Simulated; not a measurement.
Input:

K2Te:
```yaml
crystal:
  lattice:
    - [0.00000, 4.11628, 4.11628]
    - [4.11628, 0.00000, 4.11628]
    - [4.11628, 4.11628, 0.00000]
  atoms:
    - { symbol: Te, position: [0.00000, 0.00000, 0.00000] }
    - { symbol: K, position: [0.25000, 0.25000, 0.25000] }
    - { symbol: K, position: [0.75000, 0.75000, 0.75000] }
```

This is the PBE-relaxed structure.

Problem. All from PBE (plane waves, PAW), unless another level is named. Predict the electron effective mass.

Solution. 0.30 mₑ (isotropic).

Problem. What about the formation energy from the elements (no fitted shifts)?

Solution. -1.03 eV/atom.

Problem. Give the band gap.

Solution. 2.14 eV (indirect).

Problem. And the valence-band maximum?

Solution. at L.

Problem. Predict the conduction-band minimum.

Solution. at Γ.

Problem. Give the weight of the conduction-edge state by species (Voronoi cells).

Solution. K 81 %, Te 19 %.

Space group Fm-3m (anti-fluorite). The workflow started from an entry of the Crystallography Open Database (COD). Its standing as an ambient phase is unchecked. The cell was relaxed with PBE under the symmetry of its start; its stability against distortions is not shown here. The references are the lowest solids computed at this level, not always the standard phases. Spin–orbit coupling is left out wherever it is not named.

Potentials: the later of the program's two PAW sets.
